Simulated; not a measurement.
What does the program print for the nuclei with this input?

The cell is a COD entry, ions relaxed with PBE at fixed cell.

```yaml
crystal:
  lattice:
    - [5.732, 0.0, 0.0]
    - [0.0, 3.701, 0.0]
    - [0.0, 0.0, 6.088]
  atoms:
    - { symbol: Ge, position: [0.8167721145, 0.75, 0.5878914363] }
    - { symbol: Ge, position: [0.1832278855, 0.25, 0.4121085637] }
    - { symbol: Ge, position: [0.6832278855, 0.25, 0.0878914363] }
    - { symbol: Ge, position: [0.3167721145, 0.75, 0.9121085637] }
    - { symbol: Pt, position: [0.998067132, 0.75, 0.1902280655] }
    - { symbol: Pt, position: [0.001932868, 0.25, 0.8097719345] }
    - { symbol: Pt, position: [0.501932868, 0.25, 0.6902280655] }
    - { symbol: Pt, position: [0.498067132, 0.75, 0.3097719345] }
kpoints:
  mp_grid: { grid: [8, 13, 8] }
scf:
  occupations: { method: fermi_dirac, width: 0.05 }
hamiltonian:
  xc: r2scan
  pseudopotentials: { kind: paw }
output:
  forces: true
  stress: true
  populations: true
  efg: { quadrupole_moments_barn: { Ge: -0.196 }, contact_densities: true }
```

```sh
dft run input.yaml --threads 1 --pin off --max-ram 3072MiB --backend cpu --events-out ev --progress --plain --runs-dir out
```

Of the output, the block on the nuclei alone is shown; the set-up, the SCF iterations, energies, forces and stress are cut. One atom of each set with nearly equal values is shown.

```
--- PAW observables at the nuclei: V_zz in 10²¹ V/m², potentials from the cell's mean, atoms counted from 1 ---
  atom   1  Ge V_zz =    +6.944676   η = 0.9959   by run symmetry: allowed   C_q = -32.9126 MHz
            electrostatic potential = -4333.012791 V   contact ρ = 210066.169730 e/Å³
  atom   5  Pt V_zz =    +5.135586   η = 0.2813   by run symmetry: allowed
            electrostatic potential = -16121.463057 V   contact ρ = 12079161.065127 e/Å³
```

Hardware: 1 thread of Intel Xeon 6975P-C (Granite Rapids) (x86_64; 16 cores open to the job, memory cap 3.0 GiB, no GPU), a shared host with a load of 0.6 a core. Wall time 2 min, CPU time 2 min, peak memory 1.6 GiB.

The run finds no gap above 0.1 eV (a metal, or nearly one), so the gradients can move by 10 % or more with the k-mesh. Spin–orbit coupling is left out, which by the program's warning shifts gradients at and beside heavy atoms such as Pt by some per cent, and by up to a factor of two. With these PAW files V_zz is typically within 2 to 3 % of all-electron values, but misses above 10 % occur on Pt.
